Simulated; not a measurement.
A starting guess for BaF$_{2}$:

```xyz
3
Lattice="0.0000 3.1000 3.1000 3.1000 0.0000 3.1000 3.1000 3.1000 0.0000" Properties=species:S:1:pos:R:3 pbc="T T T"
Ba     0.0000     0.0000     0.0000
F      1.5500     1.5500     1.5500
F      4.6501     4.6501     4.6501
```

### Question
What pressure does PBEsol in a plane-wave PAW code find here?

### Answer
-1.7 GPa.

### Question
Cell and atoms are relaxed under the start's symmetry. What changes?

### Answer
The volume shrinks by 3.0 % and the energy changes by -3 meV/atom; space group Fm-3m. Structure at the end of this first relaxation, on a coarse k-mesh:
```xyz
3
Lattice="0.0000 3.0689 3.0689 3.0689 0.0000 3.0689 3.0689 3.0689 0.0000" Properties=species:S:1:pos:R:3 pbc="T T T"
Ba     0.0000     0.0000     0.0000
F      1.5344     1.5344     1.5344
F      4.6033     4.6033     4.6033
```

The cell was relaxed with PBEsol under the symmetry of its start. Spin–orbit coupling is left out wherever it is not named.

Potentials: the later of the program's two PAW sets.
